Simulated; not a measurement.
InS:
Space group Pnnm (No. 58); a = 4.3773 Å, b = 10.6807 Å, c = 3.9504 Å, α = β = γ = 90.00°

```json
[
 {"atom": "In", "site": "4g", "symmetry": "..m", "x": "0.1201", "y": "0.1201", "z": "0.0000"},
 {"atom": "S", "site": "4g", "symmetry": "..m", "x": "0.0101", "y": "0.6504", "z": "0.0000"}
]
```

Relaxed at zero pressure with PBEsol (plane waves, PAW).

Task: The volume is raised by 6 % and shape and atoms relax at that volume. What pressure results, and how do the axes share the change?

Result: -1.1 GPa; a 6.2 %, b -0.5 %, c 0.3 %; the energy rises by 5 meV/atom.

Task: Give the new structure.

Result: 
Space group Pnnm (No. 58); a = 4.6491 Å, b = 10.6287 Å, c = 3.9620 Å, α = β = γ = 90.00°

```json
[
 {"atom": "In", "site": "4g", "symmetry": "..m", "x": "0.1240", "y": "0.1199", "z": "0.0000"},
 {"atom": "S", "site": "4g", "symmetry": "..m", "x": "0.0342", "y": "0.6530", "z": "0.0000"}
]
```

The phase is kept; no other phase was compared at this pressure.

The workflow started from a Materials Project entry (that database holds measured and hypothetical structures alike); the Crystallography Open Database files this formula in space group No. 58, but the cells were not matched. Its standing as an ambient phase is unchecked. Symmetry was held in the PBEsol relaxation; its stability against distortions is not shown here.

Potentials: the later of the program's two PAW sets.
